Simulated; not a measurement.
## Data sheet: ZnSnN$_{2}$ (DFT)

ZnSnN2:
```
CELL_PARAMETERS angstrom
      1.58223     0.91350     5.13544
     -1.58223     0.91350     5.13544
      0.00000    -1.82700     5.13544
ATOMIC_POSITIONS crystal
  Zn 0.00000 0.00000 0.00000
  Sn 0.50000 0.50000 0.50000
  N  0.75275 0.75275 0.75275
  N  0.24725 0.24725 0.24725
```

Space group R-3m (No. 166); conventional cell a = b = 3.1645 Å, c = 15.4063 Å, α = β = 90.00°, γ = 120.00°.

Method: DFT-PBEsol with PAW potentials. Structure relaxed to zero pressure with the same functional. Other levels are named where they apply.

Cell and energy:

- Volume per atom: 11.13 Å³
- Density: 7.91 g/cm³
- Formation energy from the elements (no fitted shifts): 0.19 eV/atom

Electronic structure:

Band gap: 0.68 eV (indirect)
Valence-band maximum: off the standard path, at k = (-0.010, 0.193, -0.203) in fractions of the reciprocal vectors
Conduction-band minimum: at F (3 equivalent valleys)
Smallest direct gap on the standard path: 0.74 eV
Electron effective mass: 0.23, 0.25, 0.62 mₑ (principal values)
Electron effective mass with spin–orbit coupling: 0.23, 0.25, 0.62 mₑ (principal values)
Hole effective mass: 0.28, 0.84, 18 mₑ (principal values)
Hole effective mass with spin–orbit coupling: 0.28, 0.83, 18 mₑ (principal values)
HSE06 gap on the PBEsol cell: 1.90 eV
Gap with spin–orbit coupling: 0.68 eV

Mechanics:

- Bulk modulus (Birch–Murnaghan fit) = 182 GPa
- Pressure derivative B′ = 4.8
- Elastic constants (relaxed ions, GPa) = C11 = 368, C12 = 122, C13 = 84.7, C14 = -56.1, C33 = 334, C44 = 13.6
- Mechanical stability = unstable (C has a negative eigenvalue)

Dielectric response:

- Electronic dielectric constant ε∞ (DFPT) = 9.43 (xx = yy), 9.00 (zz)
- Born charges (a third of the trace) = Zn +2.80, Sn +4.08, N -3.44 e

Phonons:

- Highest zone-centre frequency (without LO–TO term) = 548 cm⁻¹
- Zone-centre stability = no imaginary mode at Γ

The start of the workflow was typed in or built on a structure type; neither database checked (COD, Materials Project) lists it. Its standing as an ambient phase is unchecked. The PBEsol relaxation kept the symmetry of its start. Its formation energy is positive at this level, so the cell may be metastable or incomplete. The references are the lowest solids computed at this level, not always the standard phases (solids in place of the gases). Spin–orbit coupling is left out wherever it is not named.

Potentials: the earlier of the program's two PAW sets. The files were generated under PBE; for other functionals the program regenerates the frozen cores, and for LDA and PBEsol the local potential too.
